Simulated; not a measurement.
Task: Monolayer YH$_{2}$Si$_{2}$ (H-capped MSi2 (111) trilayer-type, P-3m1 in the vacuum cell, 5 atoms) is relaxed with r²SCAN+D4 (plane waves, PAW). What in-plane lattice and thickness result?

Result: a = 3.205 Å; 7.54 Å between the outermost nuclei.

Electronic character: metallic. Work function: 4.76 eV. Gap with spin–orbit coupling: none. Bader charges: H -0.66, Si +0.10, Y +1.13 e.

The layer was typed in or built on a layer type; whether it exists free-standing was not checked. The r²SCAN+D4 relaxation kept the symmetry of its start; its stability against distortions is not shown here. The run is not spin-polarised. Spin–orbit coupling is left out wherever it is not named.

Potentials: the later of the program's two PAW sets.
